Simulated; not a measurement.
SnS:
Space group Pnma (No. 62); a = 10.987 Å, b = 3.952 Å, c = 4.187 Å, α = β = γ = 90.00°

```json
[
 {"atom": "Sn", "site": "4c", "symmetry": ".m.", "x": "0.1180", "y": "0.2500", "z": "0.1098"},
 {"atom": "S", "site": "4c", "symmetry": ".m.", "x": "0.3539", "y": "0.2500", "z": "0.0263"}
]
```

Relaxed at zero pressure with LDA (plane waves, PAW).

Q: The volume is lowered by 6 % and shape and atoms relax at that volume. What pressure results, and how do the axes share the change?

A: 3.3 GPa; a -1.9 %, b -0.9 %, c -3.4 %; the energy rises by 13 meV/atom.

Q: The gap sampled on the k-mesh is 0.54 eV before. And after?

A: 0.14 eV.

Q: Give the new structure.

A: 
Space group Pnma (No. 62); a = 10.7806 Å, b = 3.9182 Å, c = 4.0465 Å, α = β = γ = 90.00°

```json
[
 {"atom": "Sn", "site": "4c", "symmetry": ".m.", "x": "0.1168", "y": "0.2500", "z": "0.0889"},
 {"atom": "S", "site": "4c", "symmetry": ".m.", "x": "0.3559", "y": "0.2500", "z": "0.0244"}
]
```

The phase is kept; no other phase was compared at this pressure.

The cell was relaxed with LDA under the symmetry of its start. A crystal of weakly bound layers computed without a dispersion correction: the cell and the soft elastic constants depend strongly on that. Spin–orbit coupling is left out wherever it is not named.

Potentials: the earlier of the program's two PAW sets. The files were generated under PBE; for other functionals the program regenerates the frozen cores, and for LDA and PBEsol the local potential too.
